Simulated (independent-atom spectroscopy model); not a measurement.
## Electron backscattering and penetration of In₂O₃

Material: In₂O₃, density 7.18 g/cm³ (nominal value). Simulated by single-scattering Monte Carlo in a thick homogeneous target (6000 tracks per energy, so values carry statistical noise): Dirac partial-wave elastic cross sections of free atoms and continuous slowing down by the Joy-Luo formula, without straggling or secondary electrons. Tracks are followed down to 3 % of the beam energy or 100 eV, whichever is larger.

Input settings:

```yaml
task: "sem"
elements: ["In", "O"]
counts: [2, 3]
density: 7.18   # g/cm^3
beam_energy: [2, 5, 15]   # keV
tilt: 0   # deg
```

Beam tilt 0° from the normal.

```tsv
beam (keV)	backscatter coefficient	mean exit energy / beam energy	depth holding 99 % of tracks (nm)	median deposition depth (nm)	radius holding 90 % of exits (nm)
2	0.33	0.70	39	12	18
5	0.33	0.71	140	45	71
15	0.34	0.72	800	240	430
```

Run: 0.68 s of CPU time on 1 thread of Intel(R) Xeon(R) Processor @ 2.60GHz (shared host), peak memory 0.87 GiB.
